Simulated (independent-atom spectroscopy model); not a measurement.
Simulated ion backscattering from a thin film (Rutherford cross sections with L'Ecuyer screening, mean atomic weights, no energy loss or resonances); ideal resolution, and atoms about as light as the ion give no peak. Conditions: 2 MeV ⁴He ions, scattering angle 170°.

Q: Which composition gives this spectrum?

| energy (keV) | relative intensity |
| --- | --- |
| 1527 | 7.1 |
| 1830 | 100.0 |

In this model the signal per atom, relative to the largest, is 0.141 for the peak at 1527, 1.00 for the peak at 1830.

A. HfCo
B. Hf₆Co₂₃
C. HfCo₂
D. Hf₂Co

A: D. Assignments: 1527 Co, 1830 Hf. Intensity over signal per atom gives Co 7.1/0.141 ≈ 50, Hf 100.0/1.00 ≈ 100, in the ratio 1 : 2.
